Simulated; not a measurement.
The relaxed structure here is a generated cell of TaS2: the first start was made by placing the elements on the sites of a structure type, and the end was not matched to a known phase here, so it may be hypothetical. Known forms of TaS2 include space group No. 164.

A relaxed structure of TaS2. Space group Fddd (No. 70). Method: PBEsol (plane waves to 420 eV, PAW, scalar-relativistic).

Space group Fddd, origin choice 1 (No. 70); a = 4.503 Å, b = 7.847 Å, c = 9.961 Å, α = β = γ = 90.00°

```json
[
 {"atom": "S", "site": "16f", "symmetry": ".2.", "x": "0.0000", "y": "0.3294", "z": "0.0000"},
 {"atom": "Ta", "site": "8a", "symmetry": "222", "x": "0.0000", "y": "0.0000", "z": "0.0000"}
]
```
(The calculation used a cell of 6 atoms; values per cell refer to that cell.)

For TaS2, the volume per atom is 14.66 Å³ and the band gap is no gap (metallic). The density of states at the Fermi level is about 0.29 states/eV/atom (0.05 eV Fermi–Dirac broadening, 13×13×13 k-mesh), the shortest distances is S–S 2.57 Å; S–Ta 2.58 Å; Ta–Ta 3.36 Å and the k-mesh comes out as 13×13×13.

Band energies at high-symmetry points (eV from the Fermi level; labels of this space group; no spin-orbit coupling), from −5 eV up to 1.1 eV:

```csv
point,energies
Γ,-4.41 -3.96 -3.85 -3.34 -2.27 -1.41 -0.86 0.39 0.47 0.51 0.64 0.76
Y,-3.75 -3.75 -2.06 -2.06 -1.02 -1.02 -0.95 -0.95 0.48 0.48
T,-4.81 -4.81 -4.72 -4.72 -3.69 -3.69 -1.35 -1.35 0.08 0.08 0.77 0.77
Z,-4.28 -4.28 -3.45 -3.45 -1.84 -1.84 0.30 0.30
Σ0,-4.80 -4.65 -4.38 -4.14 -3.24 -2.88 -0.93 -0.71 -0.39 0.36 0.46 1.04
U0,-4.80 -4.65 -4.38 -4.14 -3.24 -2.88 -0.93 -0.71 -0.39 0.36 0.46 1.04
C0,-4.62 -4.62 -2.93 -2.93 -0.88 -0.88 0.69 0.69
A0,-4.62 -4.62 -2.93 -2.93 -0.88 -0.88 0.69 0.69
```

No spin polarisation in the result.

The run could not lose the symmetry of its start, so the end can be a saddle point.
